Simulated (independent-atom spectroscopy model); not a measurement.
**Angle-resolved photoemission from 2.7 nm GaP on Si**

Model calculation of the angle-resolved photoelectron peak ratio of a uniform film on a substrate, with effective attenuation lengths from TPP-2M inelastic mean free paths (nominal band gaps) corrected for elastic scattering by the single-scattering albedo, Dirac-Hartree-Slater cross sections, magic-angle geometry in the dipole approximation. Angles are from the surface normal. Film GaP (3.89 g/cm³) on Si (2.33 g/cm³), photon energy 1486.7 eV, peaks Ga 2p3/2 (film) and Si 2s (substrate).

Attenuation lengths: 0.874 nm for the film peak in the film, 2.50 nm for the substrate peak in the film and 2.75 nm in the substrate.

The ratio is R = R∞·[1 − exp(−d/(L_f cos θ))]/exp(−d/(L_s cos θ)), with L_f and L_s the first two lengths and R∞ = 3.300 the ratio of the bulk signals, which holds the third.

```
emission angle (°)  film/substrate ratio
                 0                  9.28
                10                  9.46
                20                  10.0
                30                  11.2
                40                  13.3
                45                  15.0
                50                  17.6
                55                  21.6
```
